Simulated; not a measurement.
HgI:
Space group I4/mmm (No. 139); a = 5.253 Å, b = 5.253 Å, c = 11.800 Å, α = 90.00°, β = 90.00°, γ = 90.00°

| atom | site | symmetry | x | y | z |
|---|---|---|---|---|---|
| Hg | 4e | 4mm | 0.0000 | 0.0000 | 0.1122 |
| I | 4e | 4mm | 0.0000 | 0.0000 | 0.3452 |
(The calculation used a cell of 4 atoms; values per cell refer to that cell.)

Relaxed at zero pressure with the unnamed program at the PBE level (PAW).

### Question
The volume is raised by 9 % and shape and atoms relax at that volume. What pressure results, and how do the axes share the change?

### Answer
-0.3 GPa; a 4.3 %, b 4.3 %, c 0.1 %; the energy rises by 4 meV/atom.

### Question
Give the new structure.

### Answer

Space group I4/mmm (No. 139); a = 5.481 Å, b = 5.481 Å, c = 11.815 Å, α = 90.00°, β = 90.00°, γ = 90.00°

| atom | site | symmetry | x | y | z |
|---|---|---|---|---|---|
| Hg | 4e | 4mm | 0.0000 | 0.0000 | 0.1120 |
| I | 4e | 4mm | 0.0000 | 0.0000 | 0.3429 |

The phase is kept; no other phase was compared at this pressure.

The workflow started from an entry of the Crystallography Open Database (COD). Whether it is the stable phase at ambient conditions was not checked. The cell was relaxed with PBE under the symmetry of its start; whether a distortion lowers the energy is not shown. The volume lies over 15 % above that of the usual cell of this phase: another minimum, or an error of the functional. A crystal of weakly bound molecules computed without a dispersion correction: the cell and the soft elastic constants depend strongly on that. Scalar-relativistic: spin–orbit coupling is off unless named, which matters more the heavier the elements.

Potentials: the later of the program's two PAW sets.
